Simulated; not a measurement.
This cell of IrO$_{2}$ (space group Pa-3) is off equilibrium:

```yaml
crystal:
  lattice:
    - [4.83836, 0.00000, 0.00000]
    - [0.00000, 4.83836, 0.00000]
    - [0.00000, 0.00000, 4.83836]
  atoms:
    - { symbol: Ir, position: [0.50000, 0.50000, 0.00000] }
    - { symbol: Ir, position: [0.00000, 0.50000, 0.50000] }
    - { symbol: Ir, position: [0.00000, 0.00000, 0.00000] }
    - { symbol: Ir, position: [0.50000, 0.00000, 0.50000] }
    - { symbol: O, position: [0.15012, 0.84988, 0.34988] }
    - { symbol: O, position: [0.84988, 0.15012, 0.65012] }
    - { symbol: O, position: [0.34988, 0.15012, 0.84988] }
    - { symbol: O, position: [0.65012, 0.84988, 0.15012] }
    - { symbol: O, position: [0.65012, 0.65012, 0.65012] }
    - { symbol: O, position: [0.34988, 0.34988, 0.34988] }
    - { symbol: O, position: [0.84988, 0.34988, 0.15012] }
    - { symbol: O, position: [0.15012, 0.65012, 0.84988] }
```

Level of theory: PBEsol (plane waves to 420 eV, PAW, scalar-relativistic). k mesh 8×8×8 (Γ-centred), Fermi-Dirac smearing 0.05 eV. The energy includes the smearing's −TS. Compression counts positive. IrO2 is run without spin polarisation and with no Hubbard U. IrO2 was relaxed with its symmetry unable to fall. Spin-orbit coupling is left out, though Ir is heavy. This structure of IrO2 comes from the Materials Project and wasn't matched to a measured cell, so whether it has been observed is unchecked; the measured ambient cells at hand have space group No. 136.

Q: Give the stress tensor in GPa and the pressure.

A: 
```
    5.1      0.0      0.0
    0.0      5.1      0.0
    0.0      0.0      5.1
```
The pressure, a third of the trace, is 5.1 GPa.

Q: It is the relaxed cell scaled evenly to V/V₀ = 0.985, atoms relaxed where free. What is its energy relative to the relaxed cell?

A: 2 meV/atom.

(Under strain, the slope of the energy per volume gives the stress and its curvature an elastic modulus.)
